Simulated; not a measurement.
A run. Input:

Input:
```yaml
crystal:
  lattice:
    - [0.0, 4.449648498, 4.449648498]
    - [4.449648498, 0.0, 4.449648498]
    - [4.449648498, 4.449648498, 0.0]
  atoms:
    - { symbol: K, position: [0.5, 0.5, 0.5] }
    - { symbol: Rb, position: [0.75, 0.75, 0.75] }
    - { symbol: Rb, position: [0.25, 0.25, 0.25] }
    - { symbol: Rh, position: [0.0, 0.0, 0.0] }
    - { symbol: F, position: [0.7775526117, 0.2224473883, 0.2224473883] }
    - { symbol: F, position: [0.2224473883, 0.7775526117, 0.7775526117] }
    - { symbol: F, position: [0.2224473883, 0.7775526117, 0.2224473883] }
    - { symbol: F, position: [0.7775526117, 0.2224473883, 0.7775526117] }
    - { symbol: F, position: [0.2224473883, 0.2224473883, 0.7775526117] }
    - { symbol: F, position: [0.7775526117, 0.7775526117, 0.2224473883] }
kpoints:
  mp_grid: { grid: [6, 6, 6] }
hamiltonian:
  xc: r2scan
  pseudopotentials: { kind: paw }
scf:
  occupations: { method: gaussian, width: 0.01 }
relax:
  f_tol: 0.01
  max_steps: 60
  cell: { stress_tol: 0.015 }
output: { eigenvalues: true }
```

Output (shortened):

```
Pseudopotential: K, paw, valence charge 9
Pseudopotential: Rb, paw, valence charge 9
Pseudopotential: Rh, paw, valence charge 17
Pseudopotential: F, paw, valence charge 7
Functional definition: r2SCAN
Crystal: 10 atoms, lattice volume = 176.200 Å³
Basis set: ecut = 500 eV, 4477 PW (Γ), exchange–correlation on 192×192×192 points (64 copies of the dense FFT grid, shifted against one another)
Bands: 53, of which v1, the nominal top of the filled ones, is band 43 counted from 1 (42 counted from 0)
Symmetry: 48 space group operations
Space group: Fm-3m (ITA 225), of the structure as read, at distance tolerance 5.6e-5 Å
k-points: 16 of 216
SCF iter   1: F=—  HF=-19381.017494 eV  |F-HF|=—  |Δ(HF+E_count)|=         —  Δρ=1.09e-2  dr2=1.71e-1  dr2_τ=3.87e-1  ethr=1.77e-3  ⟨swp⟩=7.6  Hψ=3429  notcnv=0
preconditioner: auto → Resta (q_TF=auto, 2.421 Å⁻¹)
SCF iter   2: F=—  HF=-19381.174702 eV  |F-HF|=—  |Δ(HF+E_count)|=   1.57e-1  Δρ=4.78e-3  dr2=1.47e-2  dr2_τ=7.21e-3  ethr=1.99e-4  ⟨swp⟩=2.9  Hψ=1706  notcnv=0  defer=64
SCF iter   3: F=—  HF=-19381.173505 eV  |F-HF|=—  |Δ(HF+E_count)|=   1.20e-3  Δρ=2.37e-3  dr2=4.15e-3  dr2_τ=6.53e-4  ethr=1.71e-5  ⟨swp⟩=2.2  Hψ=1188  notcnv=0  defer=64
SCF iter   4: F=—  HF=-19381.173156 eV  |F-HF|=—  |Δ(HF+E_count)|=   3.50e-4  Δρ=5.44e-4  dr2=2.03e-4  dr2_τ=4.68e-5  ethr=4.83e-6  ⟨swp⟩=3.8  Hψ=1527  notcnv=0  defer=64
SCF iter   5: F=—  HF=-19381.173186 eV  |F-HF|=—  |Δ(HF+E_count)|=   3.05e-5  Δρ=8.82e-5  dr2=9.35e-6  dr2_τ=1.20e-6  ethr=2.37e-7  ⟨swp⟩=2.1  Hψ=1341  notcnv=0  defer=64
SCF iter   6: F=—  HF=-19381.172978 eV  |F-HF|=—  |Δ(HF+E_count)|=   2.08e-4  Δρ=1.20e-5  dr2=2.24e-7  dr2_τ=2.03e-8  ethr=1.09e-8  ⟨swp⟩=2.0  Hψ=1456  notcnv=0  defer=64
SCF iter   7: F=-19381.172978 eV  HF=-19381.172978 eV  |F-HF|=1.26e-8  |Δ(HF+E_count)|=   1.44e-7  Δρ=4.16e-6  dr2=2.56e-8  dr2_τ=3.22e-9  ethr=1.16e-10  ⟨swp⟩=10.7  Hψ=4019  notcnv=0
SCF 1 converged in 7 iterations: F = -19381.172978 eV  dr2 = 2.56e-8
relax step   1: F+E_penalty+E_count = -19381.17297805 eV  Δ(F+E_penalty+E_count) = +0.000e0 eV  max|allowed force component| = 2.742e-3 eV/Å  Δτ_max = 0.0000 Å  P = +0.036 GPa  Ω = 176.200 Å³  (7 SCF iters, dr2 threshold 1.00e-7 eV, accepted)
Crystal: 10 atoms, lattice volume = 176.373 Å³
iter 1 solved again at ethr=1.81e-8 eV; its pass at ethr=3.10e-3 eV (dr2=1.55e-5 eV) is discarded
SCF iter   1: F=—  HF=-19381.172997 eV  |F-HF|=—  |Δ(HF+E_count)|=         —  Δρ=1.60e-4  dr2=1.91e-5  dr2_τ=2.02e-4  ethr=1.81e-8  ⟨swp⟩=2.0  Hψ=3216  notcnv=0
preconditioner: auto → Resta (q_TF=auto, 2.420 Å⁻¹)
SCF iter   2: F=—  HF=-19381.173120 eV  |F-HF|=—  |Δ(HF+E_count)|=   1.23e-4  Δρ=8.45e-5  dr2=4.40e-6  dr2_τ=9.85e-7  ethr=1.81e-8  ⟨swp⟩=2.0  Hψ=1696  notcnv=0
SCF iter   3: F=—  HF=-19381.172903 eV  |F-HF|=—  |Δ(HF+E_count)|=   2.17e-4  Δρ=4.20e-5  dr2=1.04e-6  dr2_τ=2.20e-7  ethr=5.11e-9  ⟨swp⟩=2.0  Hψ=1152  notcnv=0
SCF iter   4: F=—  HF=-19381.172903 eV  |F-HF|=—  |Δ(HF+E_count)|=   9.48e-8  Δρ=1.88e-5  dr2=2.86e-7  dr2_τ=4.13e-8  ethr=1.21e-9  ⟨swp⟩=3.0  Hψ=1483  notcnv=0
SCF iter   5: F=—  HF=-19381.172903 eV  |F-HF|=—  |Δ(HF+E_count)|=  1.78e-10  Δρ=3.69e-6  dr2=1.73e-8  dr2_τ=1.59e-9  ethr=3.32e-10  ⟨swp⟩=2.0  Hψ=1312  notcnv=0
SCF iter   6: F=-19381.172903 eV  HF=-19381.172903 eV  |F-HF|=8.37e-11  |Δ(HF+E_count)|=   3.83e-9  Δρ=7.72e-7  dr2=7.94e-10  dr2_τ=1.39e-10  ethr=3.68e-12  ⟨swp⟩=4.1  Hψ=2912  notcnv=0
SCF 2 converged in 6 iterations: F = -19381.172903 eV  dr2 = 7.94e-10
relax step   2: F+E_penalty+E_count = -19381.17290307 eV  Δ(F+E_penalty+E_count) = +7.498e-5 eV  max|allowed force component| = 1.537e-3 eV/Å  Δτ_max = 0.0006 Å  P = +0.004 GPa  Ω = 176.373 Å³  energy of the carried Pulay correction = -9.860e-5 eV  (6 SCF …
Crystal: 10 atoms, lattice volume = 176.373 Å³
iter 1 solved again at ethr=1.06e-7 eV; its pass at ethr=3.10e-3 eV (dr2=9.14e-5 eV) is discarded
SCF iter   1: F=—  HF=-19381.173177 eV  |F-HF|=—  |Δ(HF+E_count)|=         —  Δρ=2.49e-6  dr2=2.11e-9  dr2_τ=4.78e-9  ethr=1.06e-7  ⟨swp⟩=4.0  Hψ=6051  notcnv=0
preconditioner: auto → Resta (q_TF=auto, 2.420 Å⁻¹)
SCF iter   2: F=—  HF=-19381.172972 eV  |F-HF|=—  |Δ(HF+E_count)|=   2.05e-4  Δρ=1.48e-6  dr2=6.83e-10  dr2_τ=6.38e-10  ethr=2.45e-12  ⟨swp⟩=4.2  Hψ=2749  notcnv=0
SCF iter   3: F=—  HF=-19381.172972 eV  |F-HF|=—  |Δ(HF+E_count)|=  8.69e-10  Δρ=4.75e-7  dr2=1.61e-10  dr2_τ=7.33e-11  ethr=1.00e-12  ⟨swp⟩=2.9  Hψ=1520  notcnv=0
SCF iter   4: F=—  HF=-19381.172972 eV  |F-HF|=—  |Δ(HF+E_count)|=  1.27e-10  Δρ=1.86e-7  dr2=4.37e-11  dr2_τ=1.07e-11  ethr=1.00e-12  ⟨swp⟩=2.0  Hψ=1167  notcnv=0
SCF iter   5: F=-19381.172972 eV  HF=-19381.172972 eV  |F-HF|=3.64e-12  |Δ(HF+E_count)|=    0.00e0  Δρ=7.15e-8  dr2=4.23e-12  dr2_τ=8.86e-13  ethr=1.00e-12  ⟨swp⟩=4.9  Hψ=3630  notcnv=0
SCF 3 converged in 5 iterations: F = -19381.172972 eV  dr2 = 4.23e-12
relax step   3: F+E_penalty+E_count = -19381.17297235 eV  Δ(F+E_penalty+E_count) = -6.928e-5 eV  max|allowed force component| = 1.539e-3 eV/Å  Δτ_max = 0.0000 Å  P = +0.004 GPa  Ω = 176.373 Å³  stress off target by 3.78e-3 GPa  SCF on the basis re-selected at …
basis re-selected at this cell: Δ(F+E_penalty+E_count) = -6.928e-5 eV, ΔP =  0.000 GPa vs the last step
the relaxation is at rest under the 48 symmetry operations that the run kept from its start: a minimum is not shown …
SCF converged after 5 iterations
Stability not checked: this state was not tested for a lower state beside it, because too few of the mixer's solves of this state at the end of the SCF gave a …
Free energy (F): -19381.172972 eV
Harris-Foulkes:  -19381.172972 eV  (|F-HF|=3.64e-12)
Internal energy: -19381.172972 eV  (E = F + TS)
E sigma→0 (E₀):  -19381.172972 eV
Fermi energy:    6.033810 eV
--- Per-component energies (eV) ---
  E_band       = -841.278469
  E_kinetic    = 2460.596138
  E_local      = -8949.785368  (includes V_loc(G=0)·N_el)
  E_nonlocal   = 1150.399396
  E_hartree    = 3343.564045
  E_xc         = -1076.599201
  E_vxc        = -1499.699905  (∫ρ·V_xc dr)
  E_paw        = -10879.165076  (= ΣΔE_a)
  E_vpaw       = -789.582515  (= ΣTr[D̂ρ^β])
  E_aug_tail   = 0.007372  (compensation charges beyond the density's cutoff)
  E_vtau       = 99.658309  (kinetic-family band-sum trace: ∫τ·v_τ [+ j·A + Jᵃ·Aᵃ] dr)
  E_ewald      = -5429.141930
  E_core_change = -1.048348  (= ΣΔE_core)
  E_smearing   =  0.000000  (= −TS)
  E_closure    =  0.000000  (closes the sum)
  Σ components = -19381.172972   (vs F -19381.172972, Δ=0.00e0)
  [band-id]    e_kinetic+e_local+e_nonlocal+2·e_hartree+e_vxc+e_vpaw+e_augmentation_tail+e_vtau = -841.278483   (vs E_band -841.278469, Δ=-1.39e-5)
--- Forces (eV/Å), atoms counted from 1 ---
  atom   1  K      0.00000000     0.00000000     0.00000000
  atom   2  Rb     0.00000000     0.00000000     0.00000000
  atom   3  Rb     0.00000000     0.00000000     0.00000000
  atom   4  Rh     0.00000000     0.00000000     0.00000000
  atom   5  F      0.00153880     0.00000000     0.00000000
  atom   6  F     -0.00153880     0.00000000     0.00000000
  atom   7  F      0.00000000     0.00153880     0.00000000
  atom   8  F      0.00000000    -0.00153880     0.00000000
  atom   9  F      0.00000000     0.00000000     0.00153880
  atom  10  F      0.00000000     0.00000000    -0.00153880
  max |Σ_I F_I| component: 5.28e-18 eV/Å
--- Stress (GPa, compression-positive) ---
        0.003777       0.000000       0.000000
        0.000000       0.003777       0.000000
        0.000000       0.000000       0.003777
  P = ⅓ Tr σ = 0.0038 GPa (0.038 kbar)
--- Band table (eV; the first three rows and the last of 16) ---
  k-point 0: bands = ["-75.7714", "-42.8542", "-42.8542", "-42.8542", "-24.4928", "-21.8257", "-21.7859", "-19.2300", "-19.0175", "-19.0175", "-18.9327", "-18.9327", "-18.9327", "-7.3162", "-7.3162", "-7.3162", "-5.5016", "-5.5016", "-5.5016", "-5.3092", …
  k-point 1: bands = ["-75.7714", "-42.8542", "-42.8542", "-42.8542", "-24.4924", "-21.8221", "-21.7876", "-19.2454", "-19.0247", "-19.0247", "-18.9254", "-18.9254", "-18.9219", "-7.3201", "-7.3201", "-7.3199", "-5.4823", "-5.4823", "-5.4608", "-5.3154", …
  k-point 2: bands = ["-75.7714", "-42.8542", "-42.8542", "-42.8542", "-24.4916", "-21.8129", "-21.7928", "-19.2737", "-19.0367", "-19.0367", "-18.9135", "-18.9135", "-18.9028", "-7.3280", "-7.3280", "-7.3273", "-5.4339", "-5.4339", "-5.3758", "-5.3372", …
  k-point 15: bands = ["-75.7714", "-42.8542", "-42.8542", "-42.8542", "-24.4912", "-21.8038", "-21.7971", "-19.2773", "-19.0286", "-19.0098", "-18.9341", "-18.9292", "-18.9133", "-7.3287", "-7.3092", "-7.3027", "-5.4145", "-5.3841", "-5.3801", "-5.3232", …
--- Relaxed structure (2 steps of the walk, 2 accepted, 1 SCFs on fresh bases) ---
  F+E_penalty+E_count = -19381.17297235 eV   max|allowed force component| = 1.539e-3 eV/Å   (the final SCF, on the basis selected at the relaxed cell)
  cell:  # Å, volume = 176.3729 Å³
    - [0.0, 4.451099669787676, 4.451099669787676]
    - [4.451099669787676, 0.0, 4.451099669787676]
    - [4.451099669787676, 4.451099669787676, 0.0]
  atoms:
    - { symbol: K, position: [0.5, 0.5, 0.5] }
    - { symbol: Rb, position: [0.7500000000000001, 0.7500000000000001, 0.7500000000000001] }
    - { symbol: Rb, position: [0.25, 0.25, 0.25] }
    - { symbol: Rh, position: [0.0, 0.0, 0.0] }
    - { symbol: F, position: [0.7776205586777911, 0.22237944132220894, 0.22237944132220888] }
    - { symbol: F, position: [0.22237944132220877, 0.7776205586777912, 0.7776205586777913] }
    - { symbol: F, position: [0.22237944132220894, 0.7776205586777911, 0.22237944132220888] }
    - { symbol: F, position: [0.7776205586777912, 0.22237944132220877, 0.7776205586777913] }
    - { symbol: F, position: [0.22237944132220894, 0.22237944132220894, 0.7776205586777911] }
    - { symbol: F, position: [0.7776205586777912, 0.7776205586777912, 0.22237944132220877] }
```

Cost: roughly 60 core-seconds on shared cores.

The workflow started from a Materials Project entry (that database holds measured and hypothetical structures alike); the Crystallography Open Database files this formula in space group No. 225, but the cells were not matched. Its standing as an ambient phase is unchecked. The cell was relaxed with r²SCAN under the symmetry of its start; its stability against distortions is not shown here. No spin polarisation was allowed. Spin–orbit coupling is left out wherever it is not named.

Potentials: the later of the program's two PAW sets.

The program is a plane-wave DFT code.
